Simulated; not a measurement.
B:
```yaml
crystal:
  lattice:
    - [-2.31632, 2.31632, 2.31632]
    - [2.31632, -2.31632, 2.31632]
    - [2.31632, 2.31632, -2.31632]
  atoms:
    - { symbol: B, position: [0.00000, 0.25000, 0.50000] }
    - { symbol: B, position: [0.25000, 0.50000, 0.00000] }
    - { symbol: B, position: [0.50000, 0.00000, 0.25000] }
    - { symbol: B, position: [0.25000, 0.25000, 0.25000] }
```

Relaxed with PBEsol.

Task: Give the optical modes at the zone centre with their infrared activity from DFPT, PBEsol in a plane-wave PAW code.

Result: Transverse frequencies, without the LO–TO term; a row sums one degenerate level.

```tsv
ω (cm⁻¹)	degeneracy	IR ((D/Å)²/amu)	activity	symmetry
386	1	0.00	IR-inactive	A2
452	3	0.62	IR	T1
944	3	0.00	IR-inactive	T2
1067	2	0.00	IR-inactive	E
```

Task: How high does the top mode go among those that the LO–TO term moves?

Result: 453 cm⁻¹ for q along x.

Space group I4_132. The start of the workflow was typed in or built on a structure type; neither database checked (COD, Materials Project) lists it. It is not the phase usual at ambient conditions (space group No. 166). Symmetry was held in the PBEsol relaxation; phonons on a q-mesh show weakly imaginary modes.

Potentials: the earlier of the program's two PAW sets. The files were generated under PBE; for other functionals the program regenerates the frozen cores, and for LDA and PBEsol the local potential too.
